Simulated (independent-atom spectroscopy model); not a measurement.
## X-ray reflectivity of WO₃ / MgO

Calculated: specular X-ray reflectivity by Parratt recursion with Névot-Croce roughness and Henke factors; no beam divergence or background; θ is the grazing angle of incidence, not 2θ. Photon energy 6930.3 eV; layers from the top.

```tsv
layer	density (g/cm³)	thickness (nm)	roughness of its top (nm)
WO₃	6.53	2.42	0.81
MgO	3.58	substrate	0.56
```

| θ (°) | log₁₀ R |
| --- | --- |
| 0.1 | -0.02 |
| 0.15 | -0.03 |
| 0.2 | -0.04 |
| 0.25 | -0.05 |
| 0.3 | -0.08 |
| 0.35 | -0.73 |
| 0.4 | -1.12 |
| 0.45 | -1.38 |
| 0.5 | -1.58 |
| 0.55 | -1.76 |
| 0.6 | -1.91 |
| 0.65 | -2.05 |
| 0.7 | -2.18 |
| 0.75 | -2.30 |
| 0.8 | -2.42 |
| 0.85 | -2.54 |
| 0.9 | -2.66 |
| 0.95 | -2.77 |
| 1 | -2.89 |
| 1.05 | -3.00 |
| 1.1 | -3.12 |
| 1.15 | -3.24 |
| 1.2 | -3.36 |
| 1.25 | -3.48 |
| 1.3 | -3.61 |
| 1.35 | -3.74 |
| 1.4 | -3.88 |
| 1.45 | -4.02 |
| 1.5 | -4.16 |
| 1.55 | -4.31 |
| 1.6 | -4.47 |
| 1.65 | -4.64 |
| 1.7 | -4.81 |
| 1.75 | -4.99 |
| 1.8 | -5.19 |
| 1.85 | -5.41 |
| 1.9 | -5.64 |
| 1.95 | -5.90 |
| 2 | -6.21 |
| 2.05 | -6.57 |
| 2.1 | -7.03 |
| 2.15 | -7.68 |
| 2.2 | -8.02 |
| 2.25 | -7.55 |
| 2.3 | -7.23 |
| 2.35 | -7.05 |
| 2.4 | -6.95 |
| 2.45 | -6.89 |
| 2.5 | -6.86 |
| 2.55 | -6.85 |
| 2.6 | -6.87 |
| 2.65 | -6.89 |
| 2.7 | -6.93 |
| 2.75 | -6.98 |
| 2.8 | -7.04 |
| 2.85 | -7.11 |
| 2.9 | -7.18 |
| 2.95 | -7.26 |
| 3 | -7.35 |
| 3.05 | -7.44 |

The reflectivity stays below one half from 0.35° on. Away from its ends the grid shows 1 minimum deeper than 0.02 in log₁₀ R, and log₁₀ R is -7.4 at 3.05°.
